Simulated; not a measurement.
# Convex hull of Co–Si

Computed with DFT PBE, scalar-relativistic, plane waves, PAW. All cells share a 420 eV cutoff and Γ-centred k meshes spaced at most about 0.3 Å⁻¹ (about 0.25 or finer for metals, 2π included). Spin is collinear in cells that carry moments; the others ran without spin or lost their moments.

Formation energies are uncorrected and refer to the elements' standard structures at the same level.

These are static total energies at zero pressure. A magnetic state wasn't ruled out in cells without spin, among them Co3Si2 P-3m1, CoSi P2_13, Co2Si3 P-3m1, CoSi2 Fm-3m. Another magnetic order may lie lower.

Database cells and invented structures were relaxed alike (other known phases may be missing); the table has the lowest at each composition (cells that fell apart into unbonded atoms are left out). Materials Project cells can be hypothetical. The lowest database cells of Co (-0.001) and Si (-0.001) lie slightly below the reference, and the hull starts from those values.

| phase | lowest structure | reached from | V (Å³/atom) | ΔE_f (eV/atom) | above hull (eV/atom) | gap on mesh (eV) | sum of site moments (μB/atom) |
| --- | --- | --- | --- | --- | --- | --- | --- |
| Co3Si | P6_3/mmc (No. 194) | a Materials Project cell | 10.7 | -0.256 | 0.078 | 0.00 | 0.76 |
| Co2Si | Pnma (No. 62) | a cell as deposited in COD | 10.6 | -0.445 | 0.000 | 0.00 | 0.22 |
| Co3Si2 | P-3m1 (No. 164) | A-type sesquioxide type (P-3m1) | 11.6 | -0.413 | 0.096 | 0.00 | - |
| CoSi | P2_13 (No. 198) | a cell as deposited in COD | 10.9 | -0.606 | 0.000 | 0.00 | - |
| Co2Si3 | P-3m1 (No. 164) | A-type sesquioxide type (P-3m1) | 12.0 | -0.460 | 0.063 | 0.00 | - |
| CoSi2 | Fm-3m (No. 225) | a cell as deposited in COD | 12.8 | -0.468 | 0.000 | 0.00 | - |
| CoSi3 | P6/mmm (No. 191) | 4-, 6-connected net, elements by coordination | 15.6 | -0.123 | 0.228 | 0.00 | - |
| CoSi4 | P4/mmm (No. 123) | random cell | 14.1 | -0.189 | 0.093 | 0.00 | - |

On the hull of the phases computed: Co2Si, CoSi, CoSi2. The deepest is CoSi at -0.606 eV/atom.

Co2Si3 in this cell would release 63 meV/atom by parting into 60.0 % CoSi2 + 40.0 % CoSi (shares of atoms). Co3Si in this cell would release 78 meV/atom by parting into 25.0 % Co + 75.0 % Co2Si (shares of atoms). CoSi4 in this cell would release 93 meV/atom by parting into 40.0 % Si + 60.0 % CoSi2 (shares of atoms). Some structure types and database cells were kept out of the candidates from the start, so a known form may be missing.
